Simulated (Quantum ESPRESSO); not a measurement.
**Band energies of Ge**

```
Ge
1.0
    4.00561     0.00000     0.00000
   -2.00280     3.46896     0.00000
    0.00000     0.00000     6.57688
Ge
4
Cartesian
  2.00280   1.15632   0.41157
  0.00000   2.31264   6.16531
  0.00000   2.31264   3.70001
  2.00280   1.15632   2.87687
```

PBE (stringent potentials; pw.x of Quantum ESPRESSO, ONCV potentials, no spin-orbit coupling); path ΓMKΓALHA,LM,KH; energies in eV from the Fermi level.

| k (1/Å) | point | band 40 | band 41 | band 42 | band 43 | band 44 | band 45 | band 46 | band 47 |
|---|---|---|---|---|---|---|---|---|---|
| 0.00 | Γ | -1.53 | -1.53 | -0.16 | -0.15 | -0.01 | 0.09 | 0.09 | 2.22 |
| 0.45 |  | -4.36 | -4.05 | -2.48 | -1.33 | -0.84 | 0.94 | 1.81 | 3.29 |
| 0.91 | M | -6.75 | -4.59 | -3.10 | -2.82 | -1.46 | 0.50 | 1.65 | 3.58 |
| 1.04 |  | -6.78 | -4.57 | -3.39 | -2.84 | -1.85 | 1.03 | 2.17 | 2.81 |
| 1.43 | K | -7.59 | -4.99 | -3.48 | -3.48 | -3.19 | 1.49 | 4.61 | 4.61 |
| 1.64 |  | -6.60 | -4.66 | -4.10 | -2.85 | -2.76 | 1.81 | 3.70 | 4.01 |
| 2.16 |  | -3.53 | -2.78 | -2.28 | -0.70 | -0.61 | 1.46 | 1.73 | 2.26 |
| 2.47 | Γ | -1.53 | -1.53 | -0.16 | -0.15 | -0.01 | 0.09 | 0.09 | 2.22 |
| 2.71 |  | -2.49 | -1.36 | -1.36 | -0.28 | -0.28 | 0.05 | 1.26 | 2.59 |
| 2.95 | A | -4.80 | -0.90 | -0.90 | -0.90 | -0.90 | 0.63 | 0.63 | 3.33 |
| 3.25 |  | -5.13 | -2.46 | -2.46 | -1.42 | -1.42 | 1.66 | 1.66 | 3.48 |
| 3.66 |  | -7.26 | -2.67 | -2.67 | -2.31 | -2.31 | 0.70 | 0.70 | 2.46 |
| 3.86 | L | -7.88 | -2.54 | -2.54 | -2.44 | -2.44 | 0.53 | 0.53 | 2.11 |
| 4.17 |  | -8.00 | -3.87 | -3.87 | -2.12 | -2.12 | 1.23 | 1.23 | 3.74 |
| 4.38 | H | -8.17 | -4.29 | -4.29 | -2.02 | -2.02 | 1.27 | 1.27 | 4.16 |
| 4.64 |  | -7.52 | -3.76 | -3.76 | -2.28 | -2.28 | 1.55 | 1.55 | 4.24 |
| 5.08 |  | -5.28 | -2.57 | -2.57 | -1.76 | -1.76 | 2.26 | 2.26 | 2.86 |
| 5.43 | A | -4.80 | -0.90 | -0.90 | -0.90 | -0.90 | 0.63 | 0.63 | 3.33 |
| 5.43 | L | -7.88 | -2.54 | -2.54 | -2.44 | -2.44 | 0.53 | 0.53 | 2.11 |
| 5.90 | M | -6.75 | -4.59 | -3.10 | -2.82 | -1.46 | 0.50 | 1.65 | 3.58 |
| 5.90 | K | -7.59 | -4.99 | -3.48 | -3.48 | -3.19 | 1.49 | 4.61 | 4.61 |
| 6.38 | H | -8.17 | -4.29 | -4.29 | -2.02 | -2.02 | 1.27 | 1.27 | 4.16 |

At this level the gap is closed or nearly so: along the path the highest valence and lowest conduction bands touch, or overlap by less than 0.6 eV, a zero-gap or semimetallic result; the valence top lies at 90 % of the way from K to Γ, the conduction bottom at 25 % of the way from Γ to A, 0.02 eV lower. Semilocal functionals close the gaps of some narrow-gap semiconductors, so this alone doesn't show that the compound has none.

Spin-orbit splittings are left out.

Geometry relaxed with PBEsol.

This is not the ordinary phase of the substance; no match was found in the copy of COD used, and its stability was not checked.
